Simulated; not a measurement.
SrIr$_{2}$ (cubic Laves, MgCu2 type)

```yaml
crystal:
  lattice:
    - [0.00000, 3.87294, 3.87294]
    - [3.87294, 0.00000, 3.87294]
    - [3.87294, 3.87294, 0.00000]
  atoms:
    - { symbol: Sr, position: [0.75000, 0.75000, 0.75000] }
    - { symbol: Sr, position: [0.50000, 0.50000, 0.50000] }
    - { symbol: Ir, position: [0.12500, 0.62500, 0.12500] }
    - { symbol: Ir, position: [0.12500, 0.12500, 0.12500] }
    - { symbol: Ir, position: [0.62500, 0.12500, 0.12500] }
    - { symbol: Ir, position: [0.12500, 0.12500, 0.62500] }
```

The slice is a {110} plane (indices of the conventional cell) through the point (0.125, 0.125, 0.625) (fractional), spanned by u = [100] and v = [1 -1 -1] in vectors of this cell: u (5.48 Å) and v (7.75 Å, at 90° to u). It covers one period; positions are fractions (u, v).

Computed with PBE (plane waves to 420 eV, PAW, scalar-relativistic). k mesh 11×11×11. These are valence fields of a PAW run, semicore shells included where kept as valence: close to a nucleus they are smooth pseudo fields. Spin-orbit coupling is left out, though Ir is heavy. SrIr2 is run without spin polarisation. SrIr2 was relaxed with its symmetry unable to fall.

Q: Sketch the electrostatic potential energy of an electron, from the cell's mean on this plane as a map.

A: 
```
|xxxxxxxxxx5588998877666666667788998855xxxxxxxx|
|xxxxxxxx00669999887766555566778899996600xxxxxx|
|xxxxxx004488999988776655556677889999884400xxxx|
|xxxx0044779999998877665555667788999999774400xx|
|5555668899999999887766666666778899999999887755|
|9999999999998888888877777777888888889999999999|
|9999999999888888888888888888888888888899999999|
|9999999988888888889999999999998888888888999999|
|8888888888888888999999999999999988888888888888|
|7777778888889999999999999999999999998888887777|
|6666778888999999997766555566778899999988887766|
|5555667799999988662200xxxx00226688999999776655|
|555566889999997711xxxxxxxxxxxx1177999999886655|
|5566668899998844xxxxxxxxxxxxxxxx44889999886666|
|5566778899997711xxxxxxxxxxxxxxxx11779999887766|
|6666778899997700xxxxxxxxxxxxxxxx00779999887766|
|5566778899997711xxxxxxxxxxxxxxxx11779999887766|
|5566668899998844xxxxxxxxxxxxxxxx44889999886666|
|555566889999997711xxxxxxxxxxxx1177999999886655|
|5555667799999988662200xxxx00226688999999776655|
|6666778888999999887766555566779999999988887766|
|7777778888889999999999999999999999998888887777|
|8888888888888888999999999999999988888888888888|
|9999999988888888889999999999998888888888999999|
|9999999999888888888888888888888888888899999999|
|9999999999998888888877777777888888889999999999|
|5555778899999999887766666666778899999999886655|
|xxxx0044779999998877665555667788999999774400xx|
|xxxxxx004488999988776655556677889999884400xxxx|
|xxxxxxxx00669999887766555566778899996600xxxxxx|
|xxxxxxxxxx5588998877666666667788998855xxxxxxxx|
|xxxxxxxxxx4488998877666666667788998844xxxxxxxx|
```
Scale: ten equal steps from 3.00 (start of '0') to 12.00 (end of '9'), in the order '0123456789'. Values: electrostatic potential energy of an electron, from the cell's mean, in eV. The map has 23 points along u (two characters each, u = 0 at the left) and 32 along v (v = 0 in the bottom row). Points within 1 Å of a nucleus are blanked (x), as the pseudised field means little there. Values under 3 eV are set to 3. The zero, the cell's mean, hangs on the PAW cores.
